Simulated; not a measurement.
CaZn₂P₂ in space group P-3m1 (No. 164; Ca on 1a, Zn on 2d, P on 2d) under volume change, DFT-r²SCAN with PAW potentials, shape and atoms relaxed at each volume.

```tsv
V (Å³/atom)	E − E(relaxed) (meV/atom)	P (GPa)	gap on the k-mesh (eV)
17.294	41.8	8.48	1.01
17.864	17.6	5.21	1.05
18.434	4.2	2.40	1.08
19.005	0.0	0.00	1.12
19.575	…	…	…
20.145	14.3	-3.83	1.17
20.715	…	…	…
```

Problem. Complete the blanks.

Solution. 
- 19.575, E − E(relaxed) (meV/atom): 3.8
- 19.575, P (GPa): -2.06
- 19.575, gap on the k-mesh (eV): 1.14
- 20.715, E − E(relaxed) (meV/atom): 30.7
- 20.715, P (GPa): -5.34
- 20.715, gap on the k-mesh (eV): 1.19

Problem. What does a third-order Birch–Murnaghan fit give for V₀, B₀ and B′?

Solution. V₀ = 19.00 Å³/atom, B₀ = 74.0 GPa, B′ = 4.1.

Problem. How does the gap respond to pressure near equilibrium?

Solution. dE_g/d ln V ≈ 1.0 eV, so dE_g/dP = −(dE_g/d ln V)/B₀ ≈ -14 meV/GPa (for the gap sampled on this mesh).

The first step of the workflow began from a Materials Project structure, measured or hypothetical; the Crystallography Open Database files this formula in space group No. 164, but the cells were not matched. Its standing as an ambient phase is unchecked. The cell was relaxed with r²SCAN under the symmetry of its start; whether a distortion lowers the energy is not shown.

Potentials: the later of the program's two PAW sets.
